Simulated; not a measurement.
Al₃SbP₂, ordered on the zincblende lattice (Imm2) with 6 atoms a cell at its r2SCAN geometry, in a PAW code. One r2SCAN run serves as the base. The settings are then varied one at a time, some on purpose to values that make no sense. Doubtful ones may also carry a cap on iterations. All numbers are computed, and spin polarisation is off unless an edit sets a moment.

Base input:
```yaml
crystal:
  lattice:
    - [-2.01454833, 6.0483250717, 2.8509939744]
    - [2.01454833, -6.0483250717, 2.8509939744]
    - [2.01454833, 6.0483250717, -2.8509939744]
  atoms:
    - { symbol: P, position: [0.3310506042, 0.0007647067, 0.3302858975] }
    - { symbol: Al, position: [0.5521059993, 0.7320159424, 0.8200900569] }
    - { symbol: P, position: [0.6704788092, 0.0007647067, 0.6697141025] }
    - { symbol: Al, position: [0.9119258854, 0.7320159424, 0.1799099431] }
    - { symbol: Sb, position: [-0.0030308508, -0.0030308508, 0.0] }
    - { symbol: Al, position: [0.2874695526, 0.7874695526, 0.5] }
kpoints:
  mp_grid: { grid: [6, 6, 6] }
hamiltonian:
  xc: r2scan
scf:
  occupations: { method: fixed }
  n_extra_bands: 5
output:
  forces: true
  stress: true
  eigenvalues: true
```

Base results:
```
Basis set: ecut = 500 eV, 3595 PW (Γ), FFT grids on a1+a2, a2+a3, a3
Symmetry: 4 space group operations
Space group: Imm2 (ITA 44)
k-points: 46 of 216 (time reversal used)
SCF converged after 7 iterations
Free energy (F): -9641.924592 eV
Fermi energy:    6.008639 eV
--- Forces (eV/Å), atoms counted from 1 ---
  atom   1  P       0.00000    -0.00087    -0.00140
  atom   2  Al      0.00000    -0.00061      0.00044
  atom   3  P       0.00000      0.00087    -0.00140
  atom   4  Al      0.00000      0.00061      0.00044
  atom   5  Sb      0.00000      0.00000      0.00452
  atom   6  Al      0.00000      0.00000    -0.00261
--- Stress (GPa, compression-positive) ---
        0.046510       0.000000       0.000000
        0.000000      -0.014244       0.000000
        0.000000       0.000000      -0.023687
  P = ⅓ Tr σ = 0.0029 GPa (0.029 kbar)
```
The gap over this mesh is 1.016 eV.

Command: `dft run input.yaml --threads 4 --pin off --max-ram 4608MiB --backend cpu --events-out ev --progress --plain --runs-dir out`. It took 14 s on 4 threads of Arm Neoverse N1, on a shared host; peak host memory 0.7 GiB.

**Question.** What happens with this change?
```yaml
scf:
  max_iter: 64
basis:
  ecutwfc: -100
```

**Answer.** The input is refused before any iteration.
```
Error: invalid value for `basis.ecutwfc`: must be finite and > 0; got -100 eV
```

**Question.** These lines are set or replaced. What follows?
```yaml
basis:
  ecutwfc: 500
```

**Answer.** This is the cutoff that the base took by default, so nothing changes.

**Question.** Predict the outcome of this edit.
```yaml
scf:
  n_extra_bands: 24
```

**Answer.** Energy, stress and gap stay within 1 meV an atom, 0.1 GPa and 0.005 eV of the base. Empty bands don't enter the energy of an insulator with fixed occupations.

One of the further runs printed
```
SCF converged after 6 iterations
Free energy (F): -9464.103912 eV
Fermi energy:    6.039695 eV
--- Forces (eV/Å), atoms counted from 1 ---
  atom   1  P       0.00000      0.00488      0.01353
  atom   2  Al      0.00000    -0.01502    -0.01978
  atom   3  P       0.00000    -0.00488      0.01353
  atom   4  Al      0.00000      0.01502    -0.01978
  atom   5  Sb      0.00000      0.00000    -0.01373
  atom   6  Al      0.00000      0.00000      0.02623
--- Stress (GPa, compression-positive) ---
       -0.440022       0.000000       0.000000
        0.000000      -0.533673       0.000000
        0.000000       0.000000      -0.531025
  P = ⅓ Tr σ = -0.5016 GPa (-5.016 kbar)
--- Band table (eV; the first three rows and the last of 46) ---
  k-point 0: bands = […, 1.9858, 3.4163, 4.0301, 5.4137, 5.4411, 5.9513, 7.4394, 7.5767, 8.6197, 9.4411, …]
  k-point 1: bands = […, 2.2498, 2.7359, 3.2527, 4.5040, 4.9033, 5.2589, 8.6011, 8.7320, 9.1346, 9.5170, …]
  k-point 2: bands = […, 2.2613, 2.8256, 2.8506, 3.3267, 3.8787, 4.7531, 7.6473, 8.3765, 8.8526, 9.3360, …]
  k-point 45: bands = […, 3.1023, 3.3767, 3.7526, 3.9463, 4.4911, 6.0397, 6.6826, 7.3766, 8.7033, 9.5926, …]
```

**Question.** Which setting had been changed?
A. scf.mixing.preconditioner: none
B. hamiltonian.xc: pbesol
C. kpoints.mp_grid.grid: [5, 5, 5]
D. scf.mixing.ndim: 30

**Answer.** B. The cutoff follows the functional, from 500 to 420 eV. The mean stress moves by -0.50 GPa and the gap on the mesh by -0.373 eV (to 0.643). It's another functional on the same cell, so totals aren't comparable.

One of the further runs printed
```
SCF converged after 7 iterations
Free energy (F): -9640.019518 eV
Fermi energy:    6.058884 eV
--- Forces (eV/Å), atoms counted from 1 ---
  atom   1  P       0.00000    -0.00144      0.00428
  atom   2  Al      0.00000    -0.00325    -0.00674
  atom   3  P       0.00000      0.00144      0.00428
  atom   4  Al      0.00000      0.00325    -0.00674
  atom   5  Sb      0.00000      0.00000      0.01119
  atom   6  Al      0.00000      0.00000    -0.00625
--- Stress (GPa, compression-positive) ---
        0.149296       0.000000       0.000000
        0.000000       0.083409       0.000000
        0.000000       0.000000       0.011818
  P = ⅓ Tr σ = 0.0815 GPa (0.815 kbar)
```

**Question.** Which setting had been changed?
A. kpoints.mp_grid.grid: [5, 5, 5]
B. basis.ecutrho_ratio: 2
C. basis.ecutwfc: 250
D. scf.mixing.preconditioner: none

**Answer.** C. 1217 plane waves in place of 3595. The free energy moves by +318 meV an atom, the mean stress by +0.08 GPa and the gap on the mesh by -0.020 eV (to 0.996). The basis is too small: these are errors of the cutoff.

**Question.** These lines are set or replaced. What follows?
```yaml
basis:
  ecutwfc: 900
```

**Answer.** 8457 plane waves in place of 3595. Energy, stress and gap stay within 1 meV an atom, 0.1 GPa and 0.005 eV of the base. The base cutoff was converged to that degree.

No spin-orbit coupling is included; it can move band edges with weight on the heavy atoms by tenths of an eV.
